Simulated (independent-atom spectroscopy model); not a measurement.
## Na₂Si₄Cu₅O₁₄: X-ray fluorescence

Material: Na₂Si₄Cu₅O₁₄, density 3.747 g/cm³ (from a DFT-relaxed cell). Calculated with the Sherman equation for a thick sample under monochromatic light: primary fluorescence only, ideal detector. Only a fixed set of main lines is modelled (Kα, Kβ; from Sc Lℓ, Lη, Lα, Lβ1-4,6,15, Lγ1-3; from Gd Mα and Mβ, which are rough), and Siegbahn partners within 80 eV are merged at their weighted mean. Lines under 1 keV or 0.3 % are left out.

Input settings:

```yaml
task: "xrf"
elements: ["Na", "Si", "Cu", "O"]
counts: [2, 4, 5, 14]
density: 3.747   # g/cm^3
photon_energy: 20.216   # keV
incidence_angle: 60   # deg
take_off_angle: 40   # deg
```

Conditions: 20.216 keV photons, incidence 60°, take-off 40° from the surface.

```
energy (keV)  assignment  relative intensity  depth (μm)
       8.041    Cu Kα1,2               100.0          33
       8.905    Cu Kβ1,3                16.6          41
```

The depth is the 1/e sampling depth of each line in this geometry.

No peak is listed for Na, Si, O: its lines are not excited, lie outside the range or fall under the cut.
